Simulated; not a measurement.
TiO$_{2}$:
```cif
data_O8Ti4
_chemical_formula_sum 'Ti4 O8'
_space_group_name_H-M_alt 'Pbcn'
_space_group_IT_number 60
_space_group_name_Hall '-P 2n 2ab'
_cell_length_a 4.49842
_cell_length_b 5.43981
_cell_length_c 4.84116
_cell_angle_alpha 90.000
_cell_angle_beta 90.000
_cell_angle_gamma 90.000
loop_
_atom_site_label
_atom_site_type_symbol
_atom_site_symmetry_multiplicity
_atom_site_Wyckoff_symbol
_atom_site_fract_x
_atom_site_fract_y
_atom_site_fract_z
_atom_site_occupancy
Ti1 Ti 4 c 0.00000 0.17403 0.75000 1
O1 O 8 d 0.22844 0.11768 0.41857 1
```

Relaxed at zero pressure with plane-wave PAW LDA.

**Question.** The volume is raised by 9 % and shape and atoms relax at that volume. What pressure results, and how do the axes share the change?

**Answer.** -16.9 GPa; a 2.6 %, b 3.9 %, c 2.3 %; the energy rises by 51 meV/atom.

**Question.** The gap sampled on the k-mesh is 2.68 eV before. And after?

**Answer.** 2.42 eV.

**Question.** Give the new structure.

**Answer.** 
Space group Pbcn (No. 60); a = 4.6145 Å, b = 5.6526 Å, c = 4.9505 Å, α = β = γ = 90.00°

```
atom  site  symmetry       x       y       z
----  ----  --------  ------  ------  ------
Ti      4c       .2.  0.0000  0.1774  0.7500
O       8d         1  0.2263  0.1253  0.4178
```

The phase is kept; no other phase was compared at this pressure.

This is a known high-pressure phase of the composition, computed here without temperature, first at zero pressure and then stretched. Symmetry was held in the LDA relaxation; of distortions, only those at the zone centre were tested, and only at zero pressure, so the stretched cell may be unstable to a lower symmetry. No spin polarisation was allowed.

Potentials: the later of the program's two PAW sets.
